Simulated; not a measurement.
# Heat capacity near absolute zero

A cold calorimeter or bolometer resolves small energies when its absorber holds little heat, and in an insulator that falls as (T/Θ)³.

The reference row is diamond. A cube of 10 mm edge at 2 K; all rows have a gap at this level.

**Data**

Where the numbers come from: Debye temperature: PBEsol, elastic tensor, Hill average; volume per atom, density: PBEsol, relaxed cell.

Working rules: C per volume = 1944 J/(K·mol)(T/Θ)³/(0.6022 V) = 3228 (T/Θ)³/V; thermodynamic noise = √(k_B T² C_total); relative noise = noise/noise_ref.

```csv
crystal,Debye temperature (K),V (Å³/atom),density (g/cm³),C (J/K per cm³),noise (eV),noise (relative)
"MgCO3 (R-3c, hR10)",735,9.31,3.01,6.986e-6,122600,4.1
4H-SiC,1140,10.33,3.22,1.687e-6,60250,2.0
"diamond, reference",2230,5.61,3.56,4.151e-7,29890,1.00
"LiC (Immm, oI8)",680,11.38,1.38,7.217e-6,124600,4.2
```

Runs started from generated or typed cells of the structure named: diamond. Whether these are the forms stable at ambient conditions was not checked: MgCO3 (R-3c, hR10); LiC (Immm, oI8). Of the phases: diamond is metastable against graphite at zero pressure. Spin–orbit coupling is left out unless named.

**Worked example**

Arithmetic for LiC (Immm, oI8):

1. C = 3228 × (2/680)³/11.38 = 7.217e-6 J/K per cm³
2. noise: 2 × √(1.3806×10⁻²³ × 7.217e-6 × 1.00)/1.602×10⁻¹⁹ = 124600 eV
3. relative noise: 124600/29890 = 4.2

Worked for diamond:

1. C = 3228 × (2/2230)³/5.61 = 4.151e-7 J/K per cm³
2. noise: 2 × √(1.3806×10⁻²³ × 4.151e-7 × 1.00)/1.602×10⁻¹⁹ = 29890 eV

**Result**

Ranking by relative noise, lowest first: diamond (1.00 ± 0.060), 4H-SiC (2.0 ± 0.12), MgCO3 (R-3c, hR10) (4.1 ± 0.25) ≈ LiC (Immm, oI8) (4.2 ± 0.25). The ± follows from allowances picked for this note (Debye temperature 4 %, volume per atom 1 %), carried to first order and added in quadrature, each row's own inputs moving alone; ≈ joins neighbours closer than their two ± added in quadrature. 0 of the 3 others clearly beat the reference on this figure.

The trade-off between low relative noise and high density leaves these rows undominated: diamond (1.00, 3.56). The reference is on the front.

**Caveats**

Θ comes from averaged elastic constants. Free carriers, two-level defects, nuclear spins and metal films add heat capacity that the Debye law lacks. Where several phases of a formula are at hand, those over 0.1 eV/atom above the lowest were not drawn (by r²SCAN where it compared them, else by the largest value; a layered or molecular lowest phase counts only with a dispersion term); other phases could lie lower still. The rows are a sample and no shortlist: familiar crystals first, some related and some not, whatever their agreement with measurement; tables with many equal figures were not kept. Limits of the draw: gap over 1 eV but for Si, Ge and GaAs, no magnets; for moduli and speeds, an anisotropy index under 2.5, no layered crystals; no unfamiliar magnets, and cubic perovskites only if shown or known to be stable. As a rule kept out of such tables: 4f compounds, open-shell compounds run without a Hubbard term, cells found unstable in the tests at hand, cells close to a higher symmetry, and runs set to a pressure or over 12 % in volume from the crystal's fullest run.
